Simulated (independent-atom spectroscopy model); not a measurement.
## Electron backscattering and penetration of Ce₈Nd₂O₁₉

Material: Ce₈Nd₂O₁₉, density 6.853 g/cm³ (from a DFT-relaxed cell). Simulated by single-scattering Monte Carlo in a thick homogeneous target (6000 tracks per energy, so values carry statistical noise): Dirac partial-wave elastic cross sections of free atoms and continuous slowing down by the Joy-Luo formula, without straggling or secondary electrons. Tracks are followed down to 3 % of the beam energy or 100 eV, whichever is larger.

Input settings:

```yaml
task: "sem"
elements: ["Ce", "Nd", "O"]
counts: [8, 2, 19]
density: 6.853   # g/cm^3
beam_energy: [3, 5, 10]   # keV
tilt: 30   # deg
```

Beam tilt 30° from the normal.

```
beam (keV)  backscatter coefficient  mean exit energy / beam energy  depth holding 99 % of tracks (nm)  median deposition depth (nm)  radius holding 90 % of exits (nm)
         3                     0.37                            0.71                                 74                            20                                 36
         5                     0.39                            0.73                                150                            45                                 80
        10                     0.40                            0.74                                430                           130                                240
```

Run: 0.74 s of CPU time on 1 thread of Intel(R) Xeon(R) Processor @ 2.60GHz (shared host), peak memory 0.87 GiB.
